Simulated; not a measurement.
Relaxed-ion elastic tensor of Zr (bcc (W type), Im-3m) in GPa (Voigt order), plane-wave PAW LDA; density 7.18 g/cm³, 21.11 Å³ per atom.

```
97.1  98.9  98.9   0.0   0.0   0.0
98.9  97.1  98.9   0.0   0.0   0.0
98.9  98.9  97.1   0.0   0.0   0.0
 0.0   0.0   0.0  28.3   0.0   0.0
 0.0   0.0   0.0   0.0  28.3   0.0
 0.0   0.0   0.0   0.0   0.0  28.3
```

Question: Is the crystal mechanically stable?

Answer: On the edge, within the error: the smallest eigenvalue of C is -1.8 GPa.

This is a known high-temperature phase of the composition, computed here at zero pressure and temperature. The LDA relaxation kept the symmetry of its start. At this level the phase is dynamically unstable (imaginary phonons). The run is not spin-polarised. As this level gives no gap, shear constants depend on the k-mesh and smearing (Fermi–Dirac, 0.1 eV here).

Potentials: the earlier of the program's two PAW sets. The files were generated under PBE; for other functionals the program regenerates the frozen cores, and for LDA and PBEsol the local potential too.
